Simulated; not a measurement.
A generated cell, not matched to a known phase here, of SrMg2: I4/mmm (No. 139), tI6; a = 3.902 Å, b = 3.902 Å, c = 12.585 Å, α = 90.00°, β = 90.00°, γ = 90.00°; Sr 2a (0.000, 0.000, 0.000); Mg 4e (0.000, 0.000, 0.310). All values below come from PBE (plane waves to 420 eV, PAW, scalar-relativistic). Element references, the lowest calculated here: Mg (P6₃/mmc), Sr (Fm-3m).

Q: What formation energy of this I4/mmm form of SrMg2 from the elements does PBE give?

A: -0.02 eV/atom.

A lower structure of this composition may exist.

Static energies, no anion corrections, no zero-point energy. Values are rounded to 0.01 eV/atom. Not shown to be the ambient phase of their composition (a lower form may be missing, and a cell relaxed within its start's symmetry can be a saddle point): SrMg2 (I4/mmm). The compounds carry no spin polarisation.
